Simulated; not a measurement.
CrCuO₂, first-principles data

CrCuO$_{2}$:
```
CELL_PARAMETERS angstrom
      1.49116     0.86092     5.66825
     -1.49116     0.86092     5.66825
      0.00000    -1.72184     5.66825
ATOMIC_POSITIONS crystal
  Cu 0.00000 0.00000 0.00000
  Cr 0.50000 0.50000 0.50000
  O  0.10799 0.10799 0.10799
  O  0.89201 0.89201 0.89201
```
The run is spin-polarised; directions of the spins, atom by atom: 0 ↑ 0 0.

Space group R-3m (No. 166); conventional cell a = b = 2.9823 Å, c = 17.0048 Å, α = β = 90.00°, γ = 120.00°.

Method: DFT-r²SCAN with PAW potentials. Geometry: relaxed at this level of theory. Other levels are named where they apply.

### Cell and energy

- Volume per atom = 10.92 Å³
- Density = 5.61 g/cm³
- Formation energy from the elements (no fitted shifts) = -1.74 eV/atom

### Electronic structure

* **Band gap**: 1.70 eV (indirect)
* **Valence-band maximum**: on the S2–F line, 21 % of the way from S2 (k = 0.000, 0.375, -0.375 in fractions of the reciprocal vectors)
* **Conduction-band minimum**: off the standard path, at k = (0.107, 0.424, 0.424) in fractions of the reciprocal vectors
* **Smallest direct gap on the standard path**: 2.13 eV
* **Electron effective mass**: 0.61, 0.75, 1.2 mₑ (principal values)
* **Hole effective mass**: 1.4, 5.0, 11 mₑ (principal values)

### Magnetism

- Magnetic order = ferromagnetic
- Net moment = 0.75 μB per atom

### Mechanics

- Bulk modulus (Birch–Murnaghan fit): 168 GPa
- Pressure derivative B′: 3.9
- Elastic constants (relaxed ions, GPa): C11 = 264, C12 = 83.4, C13 = 129, C14 = -2.9, C33 = 490, C44 = 31.3
- Mechanical stability: stable (all eigenvalues of C positive)
- Hill bulk and shear moduli: 179 and 64.3 GPa
- Young's modulus: 172 GPa
- Poisson's ratio: 0.34
- Debye temperature from the elastic constants: 510 K

### Charges

- Bader charges: Cu +0.59, Cr +1.83, O -1.21 e

The r²SCAN relaxation kept the symmetry of its start. The final state is ferromagnetic, chosen from 4 collinear starts compared on coarse meshes (ties went to the first, and starts can fall back to one state), not a proven ground state. Other orbital occupations within this spin state were not tried. No Hubbard U is applied. The references are the lowest solids computed at this level, not always the standard phases (solids in place of the gases).

Potentials: the later of the program's two PAW sets.
